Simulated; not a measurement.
**Gd2SO2 in the Ce2O2S-type structure**

Computed with an electronic-structure code (plane waves, PAW, 420 eV cutoff): PBE, scalar-relativistic, collinear spin, Γ-centred 8×8×4 mesh, 0.05 eV Gaussian smearing. The datasets are the program's generated set soft_2.

```xyz
5
Lattice="3.8682 0.0000 0.0000 -1.9341 3.3500 0.0000 0.0000 0.0000 6.6910" Properties=species:S:1:pos:R:3 pbc="T T T"
Gd    0.0000    2.2333    1.8820
Gd    1.9341    1.1167    4.8090
O     0.0000    2.2333    4.2106
O     1.9341    1.1167    2.4804
S     0.0000    0.0000    0.0000
```

The start was a prototype's sites filled with these elements; the Crystallography Open Database holds the compound in this structure.

The geometry is fixed. Moments are started on Gd in several ways. Signs follow the order of those atoms. q is the propagation vector of an order in a doubled cell, in units of this cell's reciprocal vectors; doubled cells take an equivalent mesh or are counted from a ferromagnetic run in the same cell, unless said otherwise. Energies count from the first row, the state in which the cell was relaxed.

The starts:
- ferromagnetic
- no spin polarisation
- antiferromagnetic in the cell, signs +-
- antiparallel, q = (0, 0, 1/2), signs ++--
- antiparallel, q = (0, 1/2, 0), signs ++--
- antiparallel, q = (0, 1/2, 1/2), signs ++--

Which start ends lowest?

Lowest, alike within 0.5 meV/atom: antiferromagnetic in the cell, signs +-; antiparallel, q = (0, 1/2, 0), signs ++--; antiparallel, q = (0, 1/2, 1/2), signs ++--.

| start | largest typed moment (μB) | ΔE (meV/atom) | gap on the mesh (eV) | P (GPa) | final spin moments (μB) |
| --- | --- | --- | --- | --- | --- |
| ferromagnetic | 7.00 | 0.0 | 2.01 | 0.0 | Gd 6.80 |
| no spin polarisation | 0.00 | 3204.7 | metal | -4.4 | none |
| antiferromagnetic in the cell, signs +- | 7.00 | -2.8 | 2.44 | -0.1 | Gd 6.79, -6.79 |
| antiparallel, q = (0, 0, 1/2), signs ++-- | 7.00 | -1.2 | 2.35 | -0.1 | Gd 6.80, -6.80 |
| antiparallel, q = (0, 1/2, 0), signs ++-- | 7.00 | -2.9 | 2.38 | -0.1 | Gd 6.79, -6.79 |
| antiparallel, q = (0, 1/2, 1/2), signs ++-- | 7.00 | -2.8 | 2.33 | -0.1 | Gd 6.79, -6.79 |

The next distinct energy lies only 1.6 meV/atom above the lowest at one geometry; relaxing each state, or a finer mesh, could change the order.

The program noted a lower state or an instability beside: antiparallel, q = (0, 0, 1/2), signs ++--. The lower rows of the table may be what it saw.


The atoms aren't at rest in: no spin polarisation (forces up to 0.27 eV/Å), so relaxing would lower that row.

The row without spin polarisation prices the pairing of the open shell's electrons, not a magnetic ordering energy.

Only orders that fit these small cells were tried, so the real crystal's order may be another.

Hund's first rule gives Gd³⁺ with 7 f electrons 7 unpaired spins, a spin moment of 7 μB; the run has 6.79 μB on Gd (atomic spheres) and 7.13 f electrons on orthogonalised orbitals. The moment is close to the ion's, so in this run the shell is localised and nearly fully polarised.

Semilocal functionals without a U place occupied f levels too high and empty ones too low, so gaps that touch them come out too small. Scalar-relativistic only: spin–orbit splittings of the heavy atoms' levels are missing. Site moments are of spin, integrated over atomic spheres.

The open shells may stand above their lowest state.

Timing: 8 of the runs behind this (inputs of 5 to 10 atoms) took 6.6 s to 2.5 min of wall time each (median 32 s), on 4 threads of Arm Neoverse V1. For example: PBE single point (6 runs, 5 to 10 atoms), 6.6 to 95 s each; PBE cell relaxation (5 atoms), 39 s. Launch command: `dft run input.yaml --threads 4 --pin off --max-ram 8192MiB --backend cpu --events-out ev --progress --plain --runs-dir out`. Each time covers all that its run computed. The hosts were shared, and the program was a development build.
